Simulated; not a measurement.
Input file for the program:

Input:
```yaml
crystal:
  lattice:
    - [2.1083497649, 1.2172563043, 17.2170502565]
    - [-2.1083497649, 1.2172563043, 17.2170502565]
    - [0.0, -2.4345126087, 17.2170502565]
  atoms:
    - { symbol: Te, position: [0.0, 0.0, 0.0] }
    - { symbol: Ge, position: [0.6997306427, 0.6997306427, 0.6997306427] }
    - { symbol: Te, position: [0.3986026433, 0.3986026433, 0.3986026433] }
    - { symbol: Sb, position: [0.104247931, 0.104247931, 0.104247931] }
    - { symbol: Te, position: [0.8043785613, 0.8043785613, 0.8043785613] }
    - { symbol: Te, position: [0.1956214387, 0.1956214387, 0.1956214387] }
    - { symbol: Sb, position: [0.895752069, 0.895752069, 0.895752069] }
    - { symbol: Te, position: [0.6013973567, 0.6013973567, 0.6013973567] }
    - { symbol: Ge, position: [0.3002693573, 0.3002693573, 0.3002693573] }
kpoints:
  mp_grid: { grid: [8, 8, 8] }
basis: { xc_grid: 2 }
hamiltonian:
  xc: pbe
  dispersion: d3bj
  pseudopotentials: { kind: paw }
scf:
  occupations: { method: gaussian, width: 0.01 }
relax:
  f_tol: 0.01
  max_steps: 60
  cell: { stress_tol: 0.008 }
output: { eigenvalues: true }
```

Output (shortened):

```
basis.fft_grid_basis auto: the FFT boxes are laid along the combinations [[1, 0, -1], [0, 1, -1], [0, 0, 1]] of the cell's own vectors, 4.217, 4.217 and 17.388 …
Pseudopotential: Te, paw, valence charge 16
Pseudopotential: Ge, paw, valence charge 14
Pseudopotential: Sb, paw, valence charge 15
Functional definition: PBE
Crystal: 9 atoms, lattice volume = 265.115 Å³
Basis set: ecut = 420 eV, 5127 PW (Γ), FFT grids on a1−a3, a2−a3, a3, exchange–correlation on 60×60×240 points (8 copies of the dense FFT grid, shifted against one another)
Bands: 83, of which v1, the nominal top of the filled ones, is band 69 counted from 1 (68 counted from 0)
Symmetry: 12 space group operations
Space group: R-3m (ITA 166), of the structure as read, at distance tolerance 6.4e-5 Å
k-points: 65 of 512
SCF iter   1: F=—  HF=-56463.434241 eV  |F-HF|=—  |Δ(HF+E_count)|=         —  Δρ=1.38e-3  dr2=1.10e-1  ethr=1.77e-3  ⟨swp⟩=6.2  Hψ=20263  notcnv=0  defer=61
preconditioner: auto → Resta (q_TF=auto, 2.447 Å⁻¹)
SCF iter   2: F=—  HF=-56463.434790 eV  |F-HF|=—  |Δ(HF+E_count)|=   5.49e-4  Δρ=1.82e-3  dr2=2.23e-1  ethr=7.99e-5  ⟨swp⟩=3.0  Hψ=8169  notcnv=0  defer=469
SCF iter   3: F=—  HF=-56463.424250 eV  |F-HF|=—  |Δ(HF+E_count)|=   1.05e-2  Δρ=5.68e-4  dr2=1.59e-3  ethr=7.99e-5  ⟨swp⟩=2.3  Hψ=5753  notcnv=0  defer=469
SCF iter   4: F=—  HF=-56463.424757 eV  |F-HF|=—  |Δ(HF+E_count)|=   5.06e-4  Δρ=2.15e-4  dr2=2.68e-4  ethr=1.15e-6  ⟨swp⟩=3.0  Hψ=9942  notcnv=0  defer=470
SCF iter   5: F=—  HF=-56463.424722 eV  |F-HF|=—  |Δ(HF+E_count)|=   3.50e-5  Δρ=9.10e-5  dr2=2.74e-5  ethr=1.94e-7  ⟨swp⟩=2.9  Hψ=9088  notcnv=0  defer=470
SCF iter   6: F=—  HF=-56463.424664 eV  |F-HF|=—  |Δ(HF+E_count)|=   5.73e-5  Δρ=3.47e-5  dr2=1.03e-5  ethr=1.98e-8  ⟨swp⟩=2.0  Hψ=9281  notcnv=0  defer=470
SCF iter   7: F=—  HF=-56463.424669 eV  |F-HF|=—  |Δ(HF+E_count)|=   4.88e-6  Δρ=1.58e-5  dr2=1.86e-6  ethr=7.43e-9  ⟨swp⟩=2.0  Hψ=6295  notcnv=0  defer=470
SCF iter   8: F=—  HF=-56463.424670 eV  |F-HF|=—  |Δ(HF+E_count)|=   1.12e-6  Δρ=5.22e-6  dr2=1.06e-7  ethr=1.35e-9  ⟨swp⟩=2.4  Hψ=7543  notcnv=0  defer=470
SCF iter   9: F=-56463.424670 eV  HF=-56463.424671 eV  |F-HF|=2.45e-8  |Δ(HF+E_count)|=   1.03e-7  Δρ=2.39e-6  dr2=1.44e-8  ethr=7.25e-11  ⟨swp⟩=11.9  Hψ=26189  notcnv=0
SCF 1 converged in 9 iterations: F = -56463.424670 eV  dr2 = 1.44e-8
relax step   1: F+E_penalty+E_count = -56463.42467048 eV  Δ(F+E_penalty+E_count) = +0.000e0 eV  max|allowed force component| = 2.552e-2 eV/Å  Δτ_max = 0.0000 Å  P = -0.026 GPa  Ω = 265.115 Å³  (9 SCF iters, dr2 threshold 1.00e-7 eV, accepted)
Crystal: 9 atoms, lattice volume = 264.129 Å³
iter 1 solved again at ethr=5.27e-7 eV; its pass at ethr=3.10e-3 eV (dr2=7.27e-4 eV) is discarded
SCF iter   1: F=—  HF=-56463.424596 eV  |F-HF|=—  |Δ(HF+E_count)|=         —  Δρ=5.85e-4  dr2=7.60e-4  ethr=5.27e-7  ⟨swp⟩=3.5  Hψ=25150  notcnv=0
preconditioner: auto → Resta (q_TF=auto, 2.449 Å⁻¹)
SCF iter   2: F=—  HF=-56463.424573 eV  |F-HF|=—  |Δ(HF+E_count)|=   2.29e-5  Δρ=3.44e-4  dr2=1.92e-4  ethr=5.27e-7  ⟨swp⟩=1.9  Hψ=5691  notcnv=0
SCF iter   3: F=—  HF=-56463.424601 eV  |F-HF|=—  |Δ(HF+E_count)|=   2.82e-5  Δρ=1.13e-4  dr2=1.12e-4  ethr=1.39e-7  ⟨swp⟩=1.7  Hψ=5648  notcnv=0
SCF iter   4: F=—  HF=-56463.424616 eV  |F-HF|=—  |Δ(HF+E_count)|=   1.50e-5  Δρ=7.27e-5  dr2=3.55e-4  ethr=8.13e-8  ⟨swp⟩=1.8  Hψ=5812  notcnv=0  recentre
SCF iter   5: F=—  HF=-56463.424599 eV  |F-HF|=—  |Δ(HF+E_count)|=   1.76e-5  Δρ=2.96e-5  dr2=1.03e-5  ethr=8.13e-8  ⟨swp⟩=1.4  Hψ=5591  notcnv=0
SCF iter   6: F=—  HF=-56463.424513 eV  |F-HF|=—  |Δ(HF+E_count)|=   8.51e-5  Δρ=6.73e-6  dr2=2.55e-7  ethr=7.46e-9  ⟨swp⟩=1.7  Hψ=5495  notcnv=0
SCF iter   7: F=-56463.424513 eV  HF=-56463.424513 eV  |F-HF|=1.94e-9  |Δ(HF+E_count)|=   8.97e-8  Δρ=1.97e-6  dr2=2.40e-8  ethr=2.95e-11  ⟨swp⟩=4.2  Hψ=23279  notcnv=0
SCF 2 converged in 7 iterations: F = -56463.424513 eV  dr2 = 2.40e-8
relax step   2: F+E_penalty+E_count = -56463.42451348 eV  Δ(F+E_penalty+E_count) = +1.570e-4 eV  max|allowed force component| = 2.536e-2 eV/Å  Δτ_max = 0.0261 Å  P = +0.020 GPa  Ω = 264.129 Å³  energy of the carried Pulay correction = +1.705e-4 eV  (7 SCF …
Crystal: 9 atoms, lattice volume = 264.674 Å³
iter 1 solved again at ethr=2.72e-7 eV; its pass at ethr=3.10e-3 eV (dr2=3.76e-4 eV) is discarded
SCF iter   1: F=—  HF=-56463.425122 eV  |F-HF|=—  |Δ(HF+E_count)|=         —  Δρ=3.75e-4  dr2=4.00e-4  ethr=2.72e-7  ⟨swp⟩=3.6  Hψ=24275  notcnv=0  defer=1
preconditioner: auto → Resta (q_TF=auto, 2.448 Å⁻¹)
SCF iter   2: F=—  HF=-56463.425119 eV  |F-HF|=—  |Δ(HF+E_count)|=   2.86e-6  Δρ=2.39e-4  dr2=3.18e-4  ethr=2.72e-7  ⟨swp⟩=1.8  Hψ=5770  notcnv=0
SCF iter   3: F=—  HF=-56463.425150 eV  |F-HF|=—  |Δ(HF+E_count)|=   3.04e-5  Δρ=1.32e-4  dr2=7.27e-4  ethr=2.31e-7  ⟨swp⟩=1.7  Hψ=5720  notcnv=0  recentre
SCF iter   4: F=—  HF=-56463.425116 eV  |F-HF|=—  |Δ(HF+E_count)|=   3.35e-5  Δρ=1.20e-4  dr2=2.66e-5  ethr=2.31e-7  ⟨swp⟩=1.2  Hψ=5405  notcnv=0
SCF iter   5: F=—  HF=-56463.425162 eV  |F-HF|=—  |Δ(HF+E_count)|=   4.59e-5  Δρ=1.62e-5  dr2=5.29e-7  ethr=1.93e-8  ⟨swp⟩=2.0  Hψ=6887  notcnv=0
SCF iter   6: F=—  HF=-56463.425043 eV  |F-HF|=—  |Δ(HF+E_count)|=   1.19e-4  Δρ=4.56e-6  dr2=6.16e-8  ethr=3.83e-10  ⟨swp⟩=2.0  Hψ=9777  notcnv=0
SCF iter   7: F=—  HF=-56463.425043 eV  |F-HF|=—  |Δ(HF+E_count)|=   2.65e-8  Δρ=1.56e-6  dr2=9.25e-9  ethr=4.47e-11  ⟨swp⟩=2.0  Hψ=7605  notcnv=0
SCF iter   8: F=—  HF=-56463.425043 eV  |F-HF|=—  |Δ(HF+E_count)|=   8.88e-9  Δρ=7.41e-7  dr2=2.07e-9  ethr=6.70e-12  ⟨swp⟩=2.0  Hψ=7605  notcnv=0
SCF iter  13: F=-56463.425043 eV  HF=-56463.425043 eV  |F-HF|=1.46e-11  |Δ(HF+E_count)|=  1.46e-11  Δρ=4.66e-9  dr2=1.65e-13  ethr=1.00e-12  ⟨swp⟩=3.7  Hψ=17477  notcnv=0
SCF 3 converged in 13 iterations: F = -56463.425043 eV  dr2 = 1.65e-13
relax step   3: F+E_penalty+E_count = -56463.42504343 eV  Δ(F+E_penalty+E_count) = -3.729e-4 eV  max|allowed force component| = 2.090e-3 eV/Å  Δτ_max = 0.0094 Å  P = +0.004 GPa  Ω = 264.674 Å³  energy of the carried Pulay correction = +7.615e-5 eV  (13 SCF iters, accepted)
Crystal: 9 atoms, lattice volume = 264.674 Å³
iter 1 solved again at ethr=1.41e-7 eV; its pass at ethr=3.10e-3 eV (dr2=1.95e-4 eV) is discarded
SCF iter   1: F=—  HF=-56463.425054 eV  |F-HF|=—  |Δ(HF+E_count)|=         —  Δρ=1.36e-6  dr2=1.17e-9  ethr=1.41e-7  ⟨swp⟩=4.4  Hψ=36644  notcnv=0
preconditioner: auto → Resta (q_TF=auto, 2.448 Å⁻¹)
SCF iter   2: F=—  HF=-56463.424975 eV  |F-HF|=—  |Δ(HF+E_count)|=   7.87e-5  Δρ=7.45e-7  dr2=4.41e-10  ethr=1.00e-12  ⟨swp⟩=4.1  Hψ=15712  notcnv=0
SCF iter   3: F=—  HF=-56463.424975 eV  |F-HF|=—  |Δ(HF+E_count)|=  1.82e-10  Δρ=2.62e-7  dr2=3.03e-10  ethr=1.00e-12  ⟨swp⟩=2.2  Hψ=9089  notcnv=0
SCF iter   4: F=—  HF=-56463.424975 eV  |F-HF|=—  |Δ(HF+E_count)|=  9.46e-11  Δρ=1.39e-7  dr2=1.35e-9  ethr=1.00e-12  ⟨swp⟩=1.1  Hψ=5401  notcnv=0  recentre
SCF iter   5: F=—  HF=-56463.424975 eV  |F-HF|=—  |Δ(HF+E_count)|=  4.37e-11  Δρ=8.92e-8  dr2=5.04e-11  ethr=1.00e-12  ⟨swp⟩=1.0  Hψ=5395  notcnv=0
SCF iter   6: F=-56463.424975 eV  HF=-56463.424975 eV  |F-HF|=7.28e-12  |Δ(HF+E_count)|=  1.46e-11  Δρ=1.38e-8  dr2=7.54e-13  ethr=1.00e-12  ⟨swp⟩=5.2  Hψ=22733  notcnv=0
SCF 4 converged in 6 iterations: F = -56463.424975 eV  dr2 = 7.54e-13
relax step   4: F+E_penalty+E_count = -56463.42497514 eV  Δ(F+E_penalty+E_count) = +6.829e-5 eV  max|allowed force component| = 2.090e-3 eV/Å  Δτ_max = 0.0000 Å  P = +0.004 GPa  Ω = 264.674 Å³  stress off target by 5.38e-3 GPa  SCF on the basis re-selected at …
basis re-selected at this cell: Δ(F+E_penalty+E_count) = +6.829e-5 eV, ΔP = +0.000 GPa vs the last step
the relaxation is at rest under the 12 symmetry operations that the run kept from its start: a minimum is not shown …
dispersion: the relaxed geometry stands within reach of a switch of an atom's C6, across which e_disp changes (each atom's share, over what another start of …
SCF converged after 6 iterations
Stability not checked: this state was not tested for a lower state beside it, because too few of the mixer's solves of this state at the end of the SCF gave a …
Free energy (F): -56463.424975 eV
Harris-Foulkes:  -56463.424975 eV  (|F-HF|=7.28e-12)
Internal energy: -56463.424975 eV  (E = F + TS)
E sigma→0 (E₀):  -56463.424975 eV
Fermi energy:    9.857502 eV
--- Per-component energies (eV) ---
  E_band       = -1881.741977
  E_kinetic    = 1535.307824
  E_local      = -14970.092424  (includes V_loc(G=0)·N_el)
  E_nonlocal   = -0.991716
  E_hartree    = 7943.328662
  E_xc         = -1049.890747
  E_vxc        = -842.337950  (∫ρ·V_xc dr)
  E_paw        = -36488.985004  (= ΣΔE_a)
  E_vpaw       = -3490.284619  (= ΣTr[D̂ρ^β])
  E_aug_tail   = -0.000466  (compensation charges beyond the density's cutoff)
  E_ewald      = -13428.254511
  E_disp       = -3.846592  (pairwise vdW)
  E_smearing   =  0.000000  (= −TS)
  E_closure    = 0.000000  (closes the sum)
  Σ components = -56463.424975   (vs F -56463.424975, Δ=0.00e0)
  [band-id]    e_kinetic+e_local+e_nonlocal+2·e_hartree+e_vxc+e_vpaw+e_augmentation_tail = -1881.742028   (vs E_band -1881.741977, Δ=-5.05e-5)
--- Forces (eV/Å), atoms counted from 1 ---
  atom   1  Te     0.00000000     0.00000000     0.00000000
  atom   2  Ge     0.00000000     0.00000000    -0.00133990
  atom   3  Te     0.00000000     0.00000000    -0.00067538
  atom   4  Sb     0.00000000     0.00000000     0.00208963
  atom   5  Te     0.00000000     0.00000000     0.00045406
  atom   6  Te     0.00000000     0.00000000    -0.00045406
  atom   7  Sb     0.00000000     0.00000000    -0.00208963
  atom   8  Te     0.00000000     0.00000000     0.00067538
  atom   9  Ge     0.00000000     0.00000000     0.00133990
  max |Σ_I F_I| component: 1.73e-18 eV/Å
--- Stress (GPa, compression-positive) ---
        0.005379       0.000000       0.000000
        0.000000       0.005379       0.000000
        0.000000       0.000000       0.002504
  P = ⅓ Tr σ = 0.0044 GPa (0.044 kbar)
--- Band table (eV; the first three rows and the last of 65) ---
  k-point 0: bands = ["-27.4454", "-27.4454", "-27.4446", "-27.4446", "-27.4407", "-27.4407", "-27.4371", "-27.4371", "-27.4370", "-27.4369", "-27.3353", "-27.3353", "-27.3309", "-27.3309", "-27.3309", "-27.3309", "-27.3122", "-27.3122", "-27.3122", …
  k-point 1: bands = ["-27.4454", "-27.4451", "-27.4446", "-27.4443", "-27.4407", "-27.4407", "-27.4376", "-27.4371", "-27.4367", "-27.4364", "-27.3351", "-27.3351", "-27.3310", "-27.3310", "-27.3309", "-27.3309", "-27.3122", "-27.3121", "-27.3119", …
  k-point 2: bands = ["-27.4454", "-27.4446", "-27.4444", "-27.4438", "-27.4408", "-27.4407", "-27.4383", "-27.4370", "-27.4362", "-27.4359", "-27.3348", "-27.3348", "-27.3313", "-27.3313", "-27.3310", "-27.3310", "-27.3121", "-27.3121", "-27.3111", …
  k-point 64: bands = ["-27.4454", "-27.4454", "-27.4446", "-27.4446", "-27.4407", "-27.4407", "-27.4371", "-27.4371", "-27.4370", "-27.4369", "-27.3353", "-27.3353", "-27.3309", "-27.3309", "-27.3309", "-27.3309", "-27.3122", "-27.3122", "-27.3122", …
--- Relaxed structure (3 steps of the walk, 2 accepted, 1 SCFs on fresh bases) ---
  F+E_penalty+E_count = -56463.42497514 eV   max|allowed force component| = 2.090e-3 eV/Å   (the final SCF, on the basis selected at the relaxed cell)
  cell:  # Å, volume = 264.6743 Å³
    - [2.107188733036054, 1.2165859822350553, 17.207362156806134]
    - [-2.107188733036054, 1.2165859822350553, 17.207362156806134]
    - [0.0, -2.4331719645200844, 17.2073621568026]
  atoms:
    - { symbol: Te, position: [0.0, 0.0, 0.0] }
    - { symbol: Ge, position: [0.6997625473952152, 0.6997625473952152, 0.6997625473952152] }
    - { symbol: Te, position: [0.3987575820042682, 0.3987575820042682, 0.3987575820042682] }
    - { symbol: Sb, position: [0.10435449556913014, 0.10435449556913014, 0.10435449556913014] }
    - { symbol: Te, position: [0.8045602597825077, 0.8045602597825077, 0.8045602597825077] }
    - { symbol: Te, position: [0.19543974021749216, 0.19543974021749216, 0.1954397402174922] }
    - { symbol: Sb, position: [0.8956455044308698, 0.8956455044308698, 0.8956455044308699] }
    - { symbol: Te, position: [0.6012424179957316, 0.6012424179957316, 0.6012424179957317] }
    - { symbol: Ge, position: [0.30023745260478485, 0.30023745260478485, 0.30023745260478485] }
```

Cost: very roughly 4 core-minutes on shared cores.

The start of the workflow was typed in or built on a structure type; neither database checked (COD, Materials Project) lists it. It is not the phase usual at ambient conditions (space group No. 164). The PBE+D3(BJ) relaxation kept the symmetry of its start; whether a distortion lowers the energy is not shown. Scalar-relativistic: spin–orbit coupling is off unless named, which matters more the heavier the elements.

Potentials: the later of the program's two PAW sets.

The program is a plane-wave DFT code.
